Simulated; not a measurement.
Input file for the program:

Input:
```yaml
crystal:
  lattice:
    - [3.0532962509, 0.0, 0.0]
    - [-1.5266481255, 2.6442321186, 0.0]
    - [0.0, 0.0, 10.015083299]
  atoms:
    - { symbol: Li, position: [0.0, 0.0, 0.0] }
    - { symbol: Li, position: [0.0, 0.0, 0.5] }
    - { symbol: Li, position: [0.3333333333, 0.6666666667, 0.25] }
    - { symbol: Li, position: [0.6666666667, 0.3333333333, 0.75] }
kpoints:
  mp_grid: { grid: [15, 15, 4] }
basis: { xc_grid: 2 }
hamiltonian:
  xc: pbe
  pseudopotentials: { kind: paw }
scf:
  occupations: { method: gaussian, width: 0.1 }
checkpoint: { read: metal.run }
output: { bader: true, populations: true }
```

Output (shortened):

```
Pseudopotentials: kind: paw
Pseudopotential: Li, paw, valence charge 3
Functional definition: PBE
Crystal: 4 atoms, lattice volume = 80.858 Å³
Basis set: ecut = 420 eV, 1569 PW (Γ), exchange–correlation on 48×48×144 points (8 copies of the dense FFT grid, shifted against one another)
Bands: 14, of which v1, the nominal top of the filled ones, is band 6 counted from 1 (5 counted from 0)
Symmetry: 24 space group operations
Space group: P63/mmc (ITA 194), of the structure as read, at distance tolerance 4.3e-5 Å
k-points: 81 of 900
Initial density: read from a saved state, or passed on in memory by an earlier SCF of this step, an earlier step, the calling program or the single point that …
Stability of the state it starts from, as read at its close in the unpolarized treatment …
Initial wavefunctions: pseudopotential atomic-orbital guess
Eigensolver: davidson
Functional: x = pbe(κ = 0.804, μ = 0.2195149727645171), c = pbe(β = 0.06672455060314922)
iter 1 solved again at ethr=1.49e-10 eV; its pass at ethr=3.10e-3 eV (dr2=1.79e-8 eV) is discarded
SCF iter   1: F=—  HF=-818.755167 eV  |F-HF|=—  |Δ(HF+E_count)|=         —  Δρ=1.63e-7  dr2=3.30e-11  ethr=1.49e-10  ⟨swp⟩=3.0  Hψ=8558  notcnv=0
all-band conjugate gradients solve this SCF's bands
preconditioner: auto → none
SCF iter   2: F=-818.755167 eV  HF=-818.755167 eV  |F-HF|=1.71e-12  |Δ(HF+E_count)|=  1.26e-10  Δρ=7.57e-8  dr2=4.16e-12  ethr=1.00e-12  ⟨swp⟩=3.9  Hψ=3431  notcnv=0
SCF 1 converged in 2 iterations: F = -818.755167 eV  dr2 = 4.16e-12
SCF converged after 2 iterations
Free energy (F): -818.755167 eV
Harris-Foulkes:  -818.755167 eV  (|F-HF|=1.71e-12)
Internal energy: -818.744780 eV  (E = F + TS)
E sigma→0 (E₀):  -818.749973 eV
Entropy (-TS):   -0.010387 eV (-2.597 meV/atom)
Fermi energy:    1.034933 eV
--- Per-component energies (eV) ---
  E_band       = -365.121822
  E_kinetic    = 84.852432
  E_local      = -528.359654  (includes V_loc(G=0)·N_el)
  E_nonlocal   = -132.974011
  E_hartree    = 156.882636
  E_xc         = -40.288357
  E_vxc        = -51.862270  (∫ρ·V_xc dr)
  E_paw        = -84.047179  (= ΣΔE_a)
  E_vpaw       = -50.543619  (= ΣTr[D̂ρ^β])
  E_aug_tail   = 0.000029  (compensation charges beyond the density's cutoff)
  E_ewald      = -274.810677
  E_smearing   = -0.010387  (= −TS)
  E_closure    = 0.000000  (closes the sum)
  Σ components = -818.755167   (vs F -818.755167, Δ=0.00e0)
  [band-id]    e_kinetic+e_local+e_nonlocal+2·e_hartree+e_vxc+e_vpaw+e_augmentation_tail = -365.121821   (vs E_band -365.121822, Δ=1.02e-6)
--- Band table (eV; the first three rows and the last of 81) ---
  k-point 0: bands = ["-45.4781", "-45.4694", "-45.4689", "-45.4601", "-2.5455", "-1.4347", "-1.4339", "0.9922", "3.9144", "8.9503", "8.9547", "13.6308", "13.6308", "14.2068"]
  k-point 1: bands = ["-45.4774", "-45.4726", "-45.4657", "-45.4608", "-2.4759", "-1.9190", "-0.8207", "0.6159", "4.4571", "7.2113", "10.8394", "13.6835", "13.6835", "14.0439"]
  k-point 2: bands = ["-45.4755", "-45.4755", "-45.4628", "-45.4628", "-2.2669", "-2.2669", "-0.1051", "-0.1051", "5.6753", "5.6753", "12.7847", "12.7847", "13.8318", "13.8318"]
  k-point 80: bands = ["-45.4556", "-45.4556", "-45.4551", "-45.4551", "2.5995", "2.5995", "3.2423", "3.2423", "3.5097", "3.5097", "5.0948", "5.0948", "7.3600", "7.3600"]
  band table: 14 of 14 bands, residual norms ≤ 1.0e-3 eV
--- Löwdin populations: 4 sites ---
  site symbol       q [e]
     0     Li      2.9045
     1     Li      2.9045
     2     Li      2.9114
     3     Li      2.9114
  spilling = 0.030682 (of n_electrons = 12.000000)
--- Bader charges: 4 sites ---
  site symbol  charge [e]  shift [e] shared [e]
     0     Li      0.7909     0.0005    -0.0003
     1     Li      0.7909     0.0005    -0.0003
     2     Li      0.7911     0.0005     0.0003
     3     Li      0.7911     0.0005     0.0003
  maxima off the nuclei: 10, with 3.1641 electrons
  on the straight line to a nucleus their density falls by 3.8e-2 to 4.8e-2 of itself; PAW files or a low cutoff
  can make one that falls by little (a run on other files and one at a higher cutoff tell): if they did, read the shared
  charge, to which what the maxima have on the atom's side is counted
  shift: an alarm, by how much a part of what the PAW files miss would move the charge. Where it is large, compare
  with a run on PAW files of another source; a small one proves nothing
  estimated error of the sums over rays = 7.4e-4 e
```

Cost: very roughly 2.6 core-minutes on shared cores.

Space group P6_3/mmc (dhcp (α-La type)). The cell is a constructed one: a structure type filled with these elements; the Crystallography Open Database files this formula in space group No. 194, but the cells were not matched. It is not the phase usual at ambient conditions (space group No. 229). The cell was relaxed with PBE under the symmetry of its start; of distortions, only those at the zone centre were tested. Axis ratios of metals converge slowly with the k-mesh, so a and c are less sure than the volume.

Potentials: the later of the program's two PAW sets.

The program is a plane-wave DFT code.
